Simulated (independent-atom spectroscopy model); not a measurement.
# X-ray reflectivity of In₂O₃ / InP

Simulated: specular X-ray reflectivity by Parratt recursion with Névot-Croce roughness and Henke factors; no beam divergence or background; θ is the grazing angle of incidence, not 2θ. Photon energy 8047.8 eV; layers from the top.

| layer | density (g/cm³) | thickness (nm) | roughness of its top (nm) |
| --- | --- | --- | --- |
| In₂O₃ | 6.19 | 2.85 | 0.77 |
| InP | 4.81 | substrate | 0.3 |

| θ (°) | log₁₀ R |
| --- | --- |
| 0.1 | -0.02 |
| 0.15 | -0.04 |
| 0.2 | -0.06 |
| 0.25 | -0.10 |
| 0.3 | -0.33 |
| 0.35 | -0.91 |
| 0.4 | -1.25 |
| 0.45 | -1.50 |
| 0.5 | -1.71 |
| 0.55 | -1.90 |
| 0.6 | -2.07 |
| 0.65 | -2.23 |
| 0.7 | -2.38 |
| 0.75 | -2.53 |
| 0.8 | -2.68 |
| 0.85 | -2.83 |
| 0.9 | -2.98 |
| 0.95 | -3.13 |
| 1 | -3.29 |
| 1.05 | -3.45 |
| 1.1 | -3.62 |
| 1.15 | -3.80 |
| 1.2 | -3.99 |
| 1.25 | -4.19 |
| 1.3 | -4.41 |
| 1.35 | -4.66 |
| 1.4 | -4.93 |
| 1.45 | -5.26 |
| 1.5 | -5.64 |
| 1.55 | -6.12 |
| 1.6 | -6.54 |
| 1.65 | -6.40 |
| 1.7 | -6.12 |
| 1.75 | -5.93 |
| 1.8 | -5.81 |
| 1.85 | -5.74 |
| 1.9 | -5.70 |
| 1.95 | -5.69 |
| 2 | -5.70 |
| 2.05 | -5.73 |
| 2.1 | -5.76 |
| 2.15 | -5.81 |
| 2.2 | -5.87 |
| 2.25 | -5.93 |
| 2.3 | -6.01 |
| 2.35 | -6.08 |
| 2.4 | -6.16 |
| 2.45 | -6.25 |
| 2.5 | -6.33 |
| 2.55 | -6.42 |
| 2.6 | -6.50 |
| 2.65 | -6.58 |
| 2.7 | -6.66 |
| 2.75 | -6.74 |
| 2.8 | -6.80 |
| 2.85 | -6.87 |
| 2.9 | -6.93 |
| 2.95 | -6.98 |
| 3 | -7.04 |
| 3.05 | -7.09 |

The reflectivity stays below one half from 0.3° on. Away from its ends the grid shows 1 minimum deeper than 0.02 in log₁₀ R, and log₁₀ R is -7.1 at 3.05°.
